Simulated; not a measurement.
AlMo2C:
```
CELL_PARAMETERS angstrom
      2.99650     0.00000     0.00000
     -1.49825     2.59505     0.00000
      0.00000     0.00000    13.39945
ATOMIC_POSITIONS crystal
  Al 0.66667 0.33333 0.25000
  Al 0.33333 0.66667 0.75000
  Mo 0.66667 0.33333 0.91097
  Mo 0.33333 0.66667 0.08903
  Mo 0.33333 0.66667 0.41097
  Mo 0.66667 0.33333 0.58903
  C  0.00000 0.00000 0.00000
  C  0.00000 0.00000 0.50000
```

Relaxed with PBEsol.

Task: Decompose the optical modes at the zone centre into irreducible representations, and say which are infrared and Raman allowed.

Result: Point group 6/mmm: Γ_opt = A1g + 2A2u + 2B1g + 2B2u + E1g + 2E1u + 2E2g + 2E2u. Infrared: A2u, E1u. Raman: A1g, E1g, E2g.

Task: Assign frequencies (DFPT, PBEsol (plane waves, PAW)).

Result: E2u 78, B2u 124, E2g 150, E1g 173, E1u 183, E2g 197, B1g 218, A1g 253, A2u 341, B1g 344, E1u 574, E2u 575, A2u 670, B2u 671 cm⁻¹.

Subscripts of B labels follow the axes of the standard setting.

Space group P6_3/mmc. The start of the workflow was typed in or built on a structure type; neither database checked (COD, Materials Project) lists it. Its standing as an ambient phase is unchecked. The PBEsol relaxation kept the symmetry of its start; its stability against distortions is not shown here. No spin polarisation was allowed. As this level gives no gap, phonon frequencies hold no LO–TO term and depend on the k-mesh and smearing (Fermi–Dirac, 0.1 eV here).

Potentials: the earlier of the program's two PAW sets. The files were generated under PBE; for other functionals the program regenerates the frozen cores, and for LDA and PBEsol the local potential too.
